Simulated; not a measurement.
# Sensitivity of the gradients in TlCl with a Tl vacancy to the input

Cell: a supercell of TlCl (CsCl type, Pm-3m) built from a structure deposited in the COD (the entry's cell lengths or inner coordinates differ somewhat from later room-temperature determinations), with all atoms left at the host's positions.

Space group Fm-3m (No. 225); a = 15.3360 Å.

```csv
site,Wyckoff,site symmetry,x,y,z
Tl1,24d,m.mm,0.0000,0.2500,0.2500
Tl4,8c,-43m,0.2500,0.2500,0.2500
Tl7,24e,4m.m,0.2500,0.5000,0.5000
Tl11,4b,m-3m,0.5000,0.5000,0.5000
Cl16,32f,.3m,0.1250,0.1250,0.1250
Cl20,32f,.3m,0.3750,0.3750,0.3750
```

One atom of each set is listed; the run and its k-mesh use a cell of 31 atoms with edges of 10.84, 10.84, 10.84 Å.

Reference run. Method: Kohn–Sham DFT, PBE, plane waves and PAW, scalar-relativistic, 420 eV cutoff, Γ-centred 2×2×2 k-points, Fermi–Dirac smearing 0.01 eV, cell charge -1.

(1) The input is changed as follows: `basis.xc_grid`: not typed → 2. What happens to V_zz (10²¹ V/m²) and η?

## Answers

(1) 

```tsv
site	V_zz reference	η reference	V_zz changed	η changed
Tl1	1.50	0.68	1.50	0.68
Tl7	-0.35	0.00	-0.35	0.00
Cl16	-2.36	0.00	-2.36	0.00
Cl20	0.15	0.00	0.15	0.00
```

All printed values agree. Sites without a gradient aren't listed. SCF iterations: 8 and 8.

On the reference run: The defect repeats with the cell of 31 atoms, so it feels its images: sites between two images don't show the values beside a lone defect, and zeros or small values of η there can come from the images' arrangement. A uniform background compensates the cell's charge. Spin–orbit coupling is left out, which by the program's warning shifts gradients at and beside heavy atoms such as Tl by some per cent, and by up to a factor of two. The neighbours have not yet relaxed around the defect (largest force 0.35 eV/Å), so a real crystal will differ.

Run times: two timed runs behind this (inputs of 31 atoms) took 62 s of wall time each, on one thread of Arm Neoverse V1. Launch command: `dft run input.yaml --threads 1 --pin off --max-ram 3072MiB --backend cpu --events-out ev --progress --plain --runs-dir out`. The machines were shared, so the times are rough. The program was a development build.
